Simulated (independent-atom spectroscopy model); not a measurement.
Calculated thin-foil intensities (RBEB ionisation, xraylib yields and rates) for an ideal detector. Only a fixed set of main lines is modelled (Kα, Kβ; from Sc Lℓ, Lη, Lα, Lβ1-4,6,15, Lγ1-3; from Gd Mα and Mβ, which are rough), and Siegbahn partners within 80 eV are merged at their weighted mean. Lines under 0.5 % are left out. Conditions: 100 keV beam, spectrum up to 20 keV.

Q: Every element of the compound shows at least one peak. Which elements are present, and in what ratio?

```csv
energy (keV),relative intensity
0.183,8.5
0.743,7.4
0.760,1.9
0.851,100.0
0.868,27.5
0.940,5.3
1.348,29.5
1.388,10.5
5.943,0.98
6.716,23.0
7.471,1.9
7.472,93.6
7.526,10.1
7.653,2.6
7.910,3.9
8.265,12.7
8.757,1.8
9.072,1.1
```

In this model the signal per atom, relative to the largest, is 0.287 for the peak at 0.183, 0.847 for the peak at 0.851, 1.00 for the peak at 1.348.

A: HoNi₄B. Assignments: 0.183 B Kα1,2, 0.743 Ni Lℓ, 0.760 Ni Lη, 0.851 Ni Lα1,2, 0.868 Ni Lβ1, 0.940 Ni Lβ3,4, 1.348 Ho Mα1,2, 1.388 Ho Mβ, 5.943 Ho Lℓ, 6.716 Ho Lα1,2, 7.471 Ho Lβ4, 7.472 Ni Kα1,2, 7.526 Ho Lβ1, 7.653 Ho Lβ3, 7.910 Ho Lβ2,15, 8.265 Ni Kβ1,3, 8.757 Ho Lγ1, 9.072 Ho Lγ2,3. Intensity over signal per atom gives B 8.5/0.287 ≈ 30, Ni 100.0/0.847 ≈ 120, Ho 29.5/1.00 ≈ 30, in the ratio 1 : 4 : 1.
